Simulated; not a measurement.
A: hypothetical BN (space group P6_422), a = b = 2.595 Å, c = 5.797 Å, α = β = 90.00°, γ = 120.00°
B: LaOF (space group R-3m), a = b = 4.013 Å, c = 20.068 Å, α = β = 90.00°, γ = 120.00°
C: Al$_{3}$Pt$_{2}$ (space group P-3m1), a = 4.204 Å, b = 4.204 Å, c = 5.184 Å, α = 90.00°, β = 90.00°, γ = 120.00°

Scan: energy over volume and axial ratio (atoms clamped). One method and one kind of scan serve all of them; meshes and ranges differ. Al3Pt2 is run without spin polarisation. All were relaxed with their symmetry unable to fall. BN was placed on the given prototype; in this space group it isn't among the measured cells at hand, so it is a hypothetical phase, unless it forms under other conditions; the measured ambient cells at hand have space group No. 186 or 194 or 216. LaOF is run without spin polarisation. Spin-orbit coupling is left out. The relaxation of BN began in P3_121 and ended in this group. This structure of Al3Pt2 comes from the Materials Project and wasn't matched to a measured cell, so whether it has been observed is unchecked.

**Question.** Put the candidates in order of modulus against c/a change at fixed volume, (3/4V)·∂²E/∂(ln c/a)² (fitted), highest first, for PBEsol (plane waves to 420 eV, PAW, scalar-relativistic).

**Answer.** A (435 GPa), C (105 GPa), B (59 GPa)

(A scan under strain: stresses follow from slopes of the energy per volume, elastic moduli from its curvatures.)
